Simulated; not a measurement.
Q: ZnSnO₃ in space group R3c (No. 161; Zn on 6a, Sn on 6a, O on 18b) is relaxed with DFT-r²SCAN with PAW potentials. What lattice parameters of the conventional cell result?

A: a = 5.270 Å, c = 14.021 Å.

Q: Give the free coordinates with the occupied sites.

A: In one choice of origin and axes:

```tsv
atom	site	symmetry	x	y	z
Zn	6a	3.	0.0000	0.0000	0.2062
Sn	6a	3.	0.0000	0.0000	0.4882
O	18b	1	0.0235	0.3691	0.2518
```

Q: Is it a metal or does it have a gap at this level?

A: A gap of 2.00 eV, direct.

The r²SCAN relaxation kept the symmetry of its start. Spin–orbit coupling is left out wherever it is not named.

Potentials: the later of the program's two PAW sets.
